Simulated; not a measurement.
SiSe$_{2}$ (SiS2 type, space group Ibam)

```xyz
6
Lattice="-3.3074 5.6346 2.9663 3.3074 -5.6346 2.9663 3.3074 5.6346 -2.9663" Properties=species:S:1:pos:R:3 pbc="T T T"
Se     2.0562     4.3967     0.0000
Se    -2.0562     4.3967     2.9663
Se     5.3636     1.2379     0.0000
Se     1.2513     1.2379     2.9663
Si     0.0000     0.0000     1.4831
Si     0.0000     0.0000     4.4494
```

Method: PBE (plane waves to 420 eV, PAW, scalar-relativistic). DFPT wavenumbers on a 6×6×6 k mesh, in cm⁻¹; i marks imaginary ones, q is in fractions of the reciprocal vectors of the cell shown, and the three acoustic modes at Γ are left out. The non-analytic (LO-TO) term is not included, so polar modes at Γ have their transverse values. SiSe2 was relaxed with its symmetry unable to fall. SiSe2 consists of chains of edge-sharing tetrahedra held together by dispersion, which PBE lacks, so the relaxed cell is too large and the low modes between chains are unreliable; an imaginary value of a few cm⁻¹ is no proof of an instability.

Problem. Predict the phonon wavenumbers at Γ, S = (0.5, 0.0, 0.0), R = (0.0, 0.5, 0.0), T = (0.5, 0.5, 0.0).

Solution. 
```tsv
q	wavenumbers (cm⁻¹)
Γ	17, 60, 96, 99, 110, 112, 199, 200, 236, 332, 334, 365, 447, 447, 496
S = (0.5, 0.0, 0.0)	18 (×2), 51 (×2), 69 (×2), 125 (×2), 127 (×2), 227 (×2), 342 (×2), 451 (×2), 467 (×2)
R = (0.0, 0.5, 0.0)	21 (×2), 50 (×2), 69 (×2), 124 (×2), 127 (×2), 227 (×2), 342 (×2), 457 (×2), 460 (×2)
T = (0.5, 0.5, 0.0)	3i, 9, 14, 14, 59, 96, 98, 111, 112, 199, 201, 237, 332, 334, 365, 448, 455, 498
```
